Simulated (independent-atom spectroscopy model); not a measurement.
X-ray reflectivity of VO₂ / SiC / Si

Model calculation of the specular X-ray reflectivity by Parratt recursion with Névot-Croce roughness and Henke factors; no beam divergence or background; θ is the grazing angle of incidence, not 2θ. Photon energy 10000 eV; layers from the top.

```csv
layer,density (g/cm³),thickness (nm),roughness of its top (nm)
VO₂,4.54,27.4,0.27
SiC,2.99,24.5,0.46
Si,2.33,substrate,0.31
```

(θ (°), log₁₀ R): (0.070, -0.01), (0.090, -0.01), (0.110, -0.02), (0.130, -0.02), (0.150, -0.03), (0.170, -0.03), (0.190, -0.04), (0.210, -0.06), (0.230, -0.12), (0.250, -0.29), (0.270, -1.10), (0.290, -1.07), (0.310, -1.10), (0.330, -1.27), (0.350, -1.97), (0.370, -1.78), (0.390, -1.66), (0.410, -1.83), (0.430, -1.94), (0.450, -2.30), (0.470, -2.60), (0.490, -2.17), (0.510, -2.18), (0.530, -2.42), (0.550, -2.56), (0.570, -2.80), (0.590, -2.99), (0.610, -2.61), (0.630, -2.55), (0.650, -2.82), (0.670, -3.05), (0.690, -3.12), (0.710, -3.31), (0.730, -3.06), (0.750, -2.88), (0.770, -3.06), (0.790, -3.43), (0.810, -3.45), (0.830, -3.49), (0.850, -3.48), (0.870, -3.24), (0.890, -3.25), (0.910, -3.60), (0.930, -3.85), (0.950, -3.70), (0.970, -3.72), (0.990, -3.63), (1.010, -3.50), (1.030, -3.66), (1.050, -4.11)

The reflectivity stays below one half from 0.27° on. Away from its ends the grid shows 8 minima deeper than 0.02 in log₁₀ R, and log₁₀ R is -4.1 at 1.05°. Above the critical angle this step would barely resolve the fastest fringes.
